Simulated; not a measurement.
A starting guess for Ti3IrC2:

```
CELL_PARAMETERS angstrom
      3.04202     0.00000     0.00000
     -1.52101     2.63447     0.00000
      0.00000     0.00000    17.53440
ATOMIC_POSITIONS crystal
  Ti 0.66667 0.33333 0.36492
  Ti 0.33333 0.66667 0.63508
  Ti 0.33333 0.66667 0.86492
  Ti 0.66667 0.33333 0.13508
  Ti 0.00000 0.00000 0.50000
  Ti 0.00000 0.00000 0.00000
  Ir 0.00000 0.00000 0.75000
  Ir 0.00000 0.00000 0.25000
  C  0.33333 0.66667 0.42751
  C  0.66667 0.33333 0.57249
  C  0.66667 0.33333 0.92751
  C  0.33333 0.66667 0.07249
```

**Question.** What pressure and largest force component does DFT-PBE with PAW potentials find here?

**Answer.** 6.2 GPa and 0.16 eV/Å.

**Question.** Cell and atoms are relaxed under the start's symmetry. What changes?

**Answer.** The volume grows by 2.4 % and the energy changes by -21 meV/atom; space group P6_3/mmc. Structure at the end of this first relaxation, on a coarse k-mesh:
```
CELL_PARAMETERS angstrom
      3.01227     0.00000     0.00000
     -1.50613     2.60870     0.00000
      0.00000     0.00000    18.30466
ATOMIC_POSITIONS crystal
  Ti 0.66667 0.33333 0.36645
  Ti 0.33333 0.66667 0.63355
  Ti 0.33333 0.66667 0.86645
  Ti 0.66667 0.33333 0.13355
  Ti 0.00000 0.00000 0.50000
  Ti 0.00000 0.00000 0.00000
  Ir 0.00000 0.00000 0.75000
  Ir 0.00000 0.00000 0.25000
  C  0.33333 0.66667 0.42897
  C  0.66667 0.33333 0.57103
  C  0.66667 0.33333 0.92897
  C  0.33333 0.66667 0.07103
```

The start of the workflow was typed in or built on a structure type; neither database checked (COD, Materials Project) lists it. Its standing as an ambient phase is unchecked. Symmetry was held in the PBE relaxation; its stability against distortions is not shown here. The run is not spin-polarised. Scalar-relativistic: spin–orbit coupling is off unless named, which matters more the heavier the elements.

Potentials: the earlier of the program's two PAW sets.
